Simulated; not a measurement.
**Property card for two-dimensional Ti₂CFH**

Ti$_{2}$CFH:
```xyz
5
Lattice="3.0402 0.0000 0.0000 -1.5201 2.6329 0.0000 0.0000 0.0000 35.0000" Properties=species:S:1:pos:R:3 pbc="T T F"
H      0.0000     0.0000    15.2405
Ti     0.0000     1.7553    16.2119
C      1.5201     0.8776    17.3785
Ti     0.0000     0.0000    18.5105
F      0.0000     1.7553    19.7595
```
The layer is periodic in x and y and isolated along z.

Method: the unnamed program at the PBE level (PAW). Lattice and atoms are relaxed at this level; other levels are named.

### Structure

```json
{
  "In-plane lattice": "a = 3.040 Å",
  "distance_between_the_outermost_nuclei": "4.52 Å"
}
```

### Electronic structure

```json
{
  "electronic_character": "metallic",
  "work_function": "4.59 from the upper, 4.16 eV from the lower vacuum level",
  "step_of_the_vacuum_level_across_the_layer": "0.43 eV"
}
```

Space group P3m1 (Janus MXene-type). The layer was typed in or built on a layer type; whether it exists free-standing was not checked. The PBE relaxation kept the symmetry of its start; its stability against distortions is not shown here. No spin polarisation was allowed. Without spin polarisation and U, an open-shell compound can come out a false metal.

Potentials: the later of the program's two PAW sets.
